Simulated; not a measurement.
Relaxed C (space group P6/mmm):

```
CELL_PARAMETERS angstrom
      2.44451     0.00000     0.00000
     -1.22225     2.11701     0.00000
      0.00000     0.00000    40.17052
ATOMIC_POSITIONS crystal
  C  0.66667 0.33333 0.00000
  C  0.66667 0.33333 0.50000
  C  0.33333 0.66667 0.00000
  C  0.33333 0.66667 0.50000
```

A phonon eigenvector at A = (0.0, 0.0, 0.5) is frozen into this cell: atom i moves by Q times the vector below, so Q is the largest atomic displacement, in Å. The cell is held. (q is in reciprocal vectors of the primitive cell; the cell shown is doubled to hold the pattern.)

```json
[
 {"atom": "C1", "x": "0.000", "y": "0.000", "z": "1.000"},
 {"atom": "C2", "x": "0.000", "y": "0.000", "z": "-1.000"},
 {"atom": "C3", "x": "0.000", "y": "0.000", "z": "-1.000"},
 {"atom": "C4", "x": "0.000", "y": "0.000", "z": "1.000"}
]
```

All values below come from LDA (plane waves to 420 eV, PAW, scalar-relativistic). k mesh 15×15×1 (Γ-centred), Fermi-Dirac smearing 0.05 eV. With partly filled bands, energies and forces of such displacements shift with the k mesh and the smearing. C was relaxed with its symmetry unable to fall. The PAW data are the program's earlier set. This structure of C is graphene: flat single sheets about 20 Å apart, so that they hardly interact.

At one point of the scan the forces (eV/Å) are:

```
atom     Fx     Fy      Fz
----  -----  -----  ------
C1    0.000  0.000  -8.455
C2    0.000  0.000   8.455
C3    0.000  0.000   8.455
C4    0.000  0.000  -8.455
```

Problem. Which point is it?
A. Q = 0.140 Å
B. Q = 0.280 Å
C. Q = 0.233 Å
D. Q = 0.187 Å

Solution. C, Q = 0.233 Å

(For displaced atoms, the force is minus the slope of the energy, and its curvature is a force constant, which sets phonon frequencies.)
